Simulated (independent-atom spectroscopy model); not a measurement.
Calculated by the mixture rule from the Elam, Ravel and Sieber tables (narrow beam).

Problem. What fraction of a narrow beam of 20 keV photons passes 0.052 mm of Ce₂ThS₃ (density 7.021 g/cm³)?

Solution. The formula mass is 608.5 g/mol (xraylib weights).

```tsv
element	atoms	mass fraction	μ/ρ (cm²/g)	product
Ce	2	0.4606	33.12	15.26
Th	1	0.3813	93.67	35.72
S	3	0.1581	6.710	1.061
```

The sum is μ/ρ = 52.03 cm²/g, so μ = 365.3 cm⁻¹ and the transmission is exp(−μt) = 0.150.
